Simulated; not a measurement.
A: CdS (zinc blende), a = 5.927 Å, b = 5.927 Å, c = 5.927 Å, α = 90.00°, β = 90.00°, γ = 90.00°
B: Cs$_{2}$SnI$_{6}$ (K2PtCl6 type, space group Fm-3m), a = b = c = 12.033 Å, α = β = γ = 90.00°
C: MgO (rock salt), a = b = c = 4.254 Å, α = β = γ = 90.00°

Scan: energy against volume (even scaling of the relaxed cell, symmetry kept). One method and one kind of scan serve all of them; meshes and ranges differ. All were relaxed with their symmetry unable to fall. Spin-orbit coupling is left out. The relaxation of MgO began in P3_121 and ended in this group. The relaxed volume of Cs2SnI6 is well above the measured one; the method has no dispersion term.

### Question
Order them by bulk modulus (fitted) (lowest first) at the level PBE (plane waves to 420 eV, PAW, scalar-relativistic).

### Answer
B (7.0 GPa), A (53.3 GPa), C (149 GPa)

(A scan under strain: stresses follow from slopes of the energy per volume, elastic moduli from its curvatures.)
